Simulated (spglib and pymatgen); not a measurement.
Space group Pm-3m (No. 221); a = b = c = 2.986 Å, α = β = γ = 90.00°

| atom | site | symmetry | x | y | z |
|---|---|---|---|---|---|
| Ti | 1a | m-3m | 0.0000 | 0.0000 | 0.0000 |
| Co | 1b | m-3m | 0.5000 | 0.5000 | 0.5000 |

In a 2×2×2 supercell of the conventional cell, repeated periodically, the Co atom at (0.5000, 0.5000, 0.5000) of the first cell is removed; no atom relaxes.

Question: Which space group has the crystal after this change?

Answer: Cubic, point group m-3m (order 48, from 48), Pearson symbol cP15. (No energy is implied.) Sites in one of the equivalent settings:

Space group Pm-3m (No. 221); a = 5.9722 Å, b = 5.9722 Å, c = 5.9722 Å, α = 90.00°, β = 90.00°, γ = 90.00°

```csv
atom,site,symmetry,x,y,z
Ti,8g,.3m,0.2500,0.2500,0.2500
Co,3d,4/mm.m,0.0000,0.0000,0.5000
Co,3c,4/mm.m,0.0000,0.5000,0.5000
Co,1b,m-3m,0.5000,0.5000,0.5000
```

Coordinates from mp-823 of the Materials Project (computed, not measured). Analysis: spglib and pymatgen, 0.01 Å.
